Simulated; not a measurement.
The relaxed structure here is a generated cell of BiB: the first start was made by placing the elements on the sites of a structure type, and the end was not matched to a known phase here, so it may be hypothetical.

A relaxed structure of BiB. Space group P6₃/mmc (No. 194). Level of theory: r2SCAN (plane waves to 500 eV, PAW, scalar-relativistic).

```cif
data_B4Bi4
_chemical_formula_sum 'B4 Bi4'
_space_group_name_H-M_alt 'P63/mmc'
_space_group_IT_number 194
_space_group_name_Hall '-P 6c 2c'
_cell_length_a 3.82741
_cell_length_b 3.82741
_cell_length_c 13.54551
_cell_angle_alpha 90.000
_cell_angle_beta 90.000
_cell_angle_gamma 120.000
loop_
_atom_site_label
_atom_site_type_symbol
_atom_site_symmetry_multiplicity
_atom_site_Wyckoff_symbol
_atom_site_fract_x
_atom_site_fract_y
_atom_site_fract_z
_atom_site_occupancy
B1 B 4 f 0.33333 0.66667 0.18843 1
Bi1 Bi 4 e 0.00000 0.00000 0.11648 1
```

| Property | Value |
|---|---|
| Volume per atom | 21.48 Å³ |
| Density | 8.50 g/cm³ |
| Band gap | no gap (metallic) |
| Density of states at the Fermi level | about 0.34 states/eV/atom (0.05 eV Fermi–Dirac broadening, 14×14×4 k-mesh) |
| Shortest distances | B–B 1.67 Å; B–Bi 2.42 Å; Bi–Bi 3.16 Å |
| k-mesh | 14×14×4 |

No spin polarisation in the result.

It was reached from a disturbed copy of a P6₃/mmc (No. 194) cell, against which it lies -0.05 eV/atom.
